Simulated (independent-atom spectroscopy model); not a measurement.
## Electron backscattering and penetration of PrCr₂Si₂C

Material: PrCr₂Si₂C, density 5.963 g/cm³ (from a DFT-relaxed cell). Monte Carlo simulation with 6000 electron tracks, free-atom Dirac elastic cross sections and the Joy-Luo stopping power; no straggling, secondaries or channelling.

Input settings:

```yaml
task: "sem"
elements: ["Pr", "Cr", "Si", "C"]
counts: [1, 2, 2, 1]
density: 5.963   # g/cm^3
beam_energy: [3, 7, 30]   # keV
tilt: 0   # deg
```

Beam tilt 0° from the normal.

```tsv
beam (keV)	backscatter coefficient	mean exit energy / beam energy	depth holding 99 % of tracks (nm)	median deposition depth (nm)	radius holding 90 % of exits (nm)
3	0.31	0.68	78	24	39
7	0.31	0.70	290	88	150
30	0.33	0.70	3000	930	1700
```

Run: 1.6 s of CPU time on 1 thread of Intel(R) Xeon(R) Processor @ 2.60GHz (shared host), peak memory 0.87 GiB.
